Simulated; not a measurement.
GaN:
```cif
data_Ga4N4
_chemical_formula_sum 'Ga4 N4'
_space_group_name_H-M_alt 'Fm-3m'
_space_group_IT_number 225
_space_group_name_Hall '-F 4 2 3'
_cell_length_a 4.26803
_cell_length_b 4.26803
_cell_length_c 4.26803
_cell_angle_alpha 90.000
_cell_angle_beta 90.000
_cell_angle_gamma 90.000
loop_
_atom_site_label
_atom_site_type_symbol
_atom_site_symmetry_multiplicity
_atom_site_Wyckoff_symbol
_atom_site_fract_x
_atom_site_fract_y
_atom_site_fract_z
_atom_site_occupancy
Ga1 Ga 4 b 0.50000 0.50000 0.50000 1
N1 N 4 a 0.00000 0.00000 0.00000 1
```
(The calculation used a cell of 2 atoms; values per cell refer to that cell.)

Relaxed with PBE.

Task: Which orbitals make up the states near the band edges at the PBE level (PAW)?

Result: Top 1 eV of the valence band: N 2p 91 %. Bottom 1 eV of the conduction band: Ga 4s 78 %, N 2s 9 %, N 2p 8 %. Projections are on Löwdin-orthogonalised atomic valence shells; empty p or d shells of many metals are not among them.

Task: Tabulate the density of states.

Result: States/eV per cell of 2 atoms, in 0.25 eV bins, energy from the valence-band maximum.

```
E (eV)  total  N 2p  Ga 4s  Ga 4p
------  -----  ----  -----  -----
-7.85    0.19  0.10   0.08   0.01
-7.60    0.29  0.15   0.11   0.01
-7.35    0.37  0.19   0.13   0.02
-7.10    0.45  0.23   0.15   0.04
-6.85    0.57  0.29   0.17   0.06
-6.60    0.84  0.44   0.20   0.13
-6.35    1.37  0.72   0.28   0.25
-6.10    1.08  0.56   0.20   0.19
-5.85    0.58  0.30   0.11   0.08
-5.60    0.39  0.20   0.07   0.04
-5.35    0.37  0.20   0.07   0.04
-5.10    0.48  0.26   0.07   0.08
-4.85    0.53  0.30   0.07   0.09
-4.60    0.54  0.32   0.07   0.10
-4.35    0.57  0.34   0.07   0.11
-4.10    0.62  0.38   0.07   0.11
-3.85    0.64  0.40   0.07   0.12
-3.60    0.69  0.45   0.06   0.13
-3.35    0.74  0.49   0.06   0.14
-3.10    0.85  0.59   0.06   0.16
-2.85    0.99  0.71   0.05   0.19
-2.60    0.98  0.71   0.04   0.18
-2.35    0.98  0.73   0.04   0.17
-2.10    0.98  0.75   0.03   0.16
-1.85    0.99  0.77   0.03   0.14
-1.60    1.00  0.80   0.02   0.13
-1.35    1.01  0.83   0.02   0.12
-1.10    1.04  0.88   0.01   0.10
-0.85    1.06  0.93   0.01   0.08
-0.60    1.11  1.00   0.00   0.06
-0.35    1.22  1.13   0.00   0.04
-0.10    0.46  0.43   0.00   0.01
0.15     0.00  0.00   0.00   0.00
0.40     0.00  0.00   0.00   0.00
0.65     0.02  0.00   0.01   0.00
0.90     0.04  0.00   0.03   0.00
1.15     0.05  0.00   0.04   0.00
1.40     0.07  0.01   0.05   0.00
1.65     0.08  0.01   0.06   0.01
1.90     0.10  0.01   0.07   0.01
2.15     0.12  0.02   0.08   0.01
2.40     0.15  0.02   0.09   0.02
2.65     0.17  0.03   0.10   0.02
2.90     0.20  0.04   0.11   0.03
3.15     0.23  0.05   0.13   0.03
3.40     0.27  0.06   0.14   0.04
3.65     0.31  0.07   0.16   0.05
3.90     0.36  0.08   0.17   0.06
4.15     0.42  0.10   0.20   0.07
4.40     0.50  0.13   0.22   0.08
4.65     0.67  0.18   0.28   0.11
4.90     1.00  0.26   0.36   0.21
5.15     0.93  0.22   0.29   0.24
```

This is a known high-pressure phase of the composition, computed here at zero pressure and temperature. Symmetry was held in the PBE relaxation; its stability against distortions is not shown here. The volume moved by -25 % from the start of the relaxation. Scalar-relativistic: spin–orbit coupling is off unless named, which matters more the heavier the elements.

Potentials: the later of the program's two PAW sets.
